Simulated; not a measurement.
AlNi3:
```xyz
4
Lattice="3.5668 0.0000 0.0000 0.0000 3.5668 0.0000 0.0000 0.0000 3.5668" Properties=species:S:1:pos:R:3 pbc="T T T"
Al     0.0000     0.0000     0.0000
Ni     0.0000     1.7834     1.7834
Ni     1.7834     0.0000     1.7834
Ni     1.7834     1.7834     0.0000
```
The run started spin-polarised and ended ferromagnetic.

Relaxed with PBE.

Map the electron localisation function on the plane through (0.000, 0.000, 0.000) spanned by u = [1, 1, 0] and v = [1, 0, 1] in lattice vectors, from the unnamed program at the PBE level (PAW).

x is the fraction of u, y of v (the angle between them is 60°; rows are the nearest grid lines); atoms in the plane: Al at (0.00, 0.00), Ni at (0.50, 0.50), Ni at (0.00, 0.50), Ni at (0.50, 0.00).
```
y \ x   0.000  0.0800  0.200  0.280  0.360  0.440  0.560  0.640  0.720  0.800  0.920   1.00
------  -----  ------  -----  -----  -----  -----  -----  -----  -----  -----  -----  -----
1.00    0.051   0.019  0.492  0.261  0.270  0.539  0.539  0.270  0.261  0.492  0.019  0.051
0.920   0.019   0.019  0.443  0.423  0.195  0.286  0.477  0.286  0.195  0.423  0.212  0.019
0.840   0.369   0.212  0.472  0.466  0.336  0.182  0.234  0.207  0.182  0.336  0.501  0.369
0.760   0.414   0.501  0.474  0.339  0.243  0.265  0.209  0.186  0.251  0.265  0.277  0.414
0.680   0.213   0.277  0.369  0.218  0.222  0.198  0.209  0.318  0.275  0.176  0.216  0.213
0.600   0.374   0.216  0.313  0.182  0.296  0.412  0.234  0.186  0.275  0.177  0.384  0.374
0.520   0.705   0.384  0.205  0.205  0.251  0.571  0.477  0.207  0.251  0.176  0.477  0.705
0.480   0.705   0.477  0.176  0.251  0.207  0.477  0.571  0.251  0.205  0.205  0.384  0.705
0.400   0.374   0.384  0.177  0.275  0.186  0.234  0.412  0.296  0.182  0.313  0.216  0.374
0.320   0.213   0.216  0.176  0.275  0.318  0.209  0.198  0.222  0.218  0.369  0.277  0.213
0.240   0.414   0.277  0.265  0.251  0.186  0.209  0.265  0.243  0.339  0.474  0.501  0.414
0.160   0.369   0.501  0.336  0.182  0.207  0.234  0.182  0.336  0.466  0.472  0.212  0.369
0.0800  0.019   0.212  0.423  0.195  0.286  0.477  0.286  0.195  0.423  0.443  0.019  0.019
0.000   0.051   0.019  0.492  0.261  0.270  0.539  0.539  0.270  0.261  0.492  0.019  0.051
```

The density is the valence pseudo-density with augmentation charge, so density and ELF within about 1 Å of a nucleus are not all-electron values.

Space group Pm-3m (Cu3Au type). Symmetry was held in the PBE relaxation. Spin order of the final state: ferromagnetic, the only order run, not a proven ground state.

Potentials: the later of the program's two PAW sets.
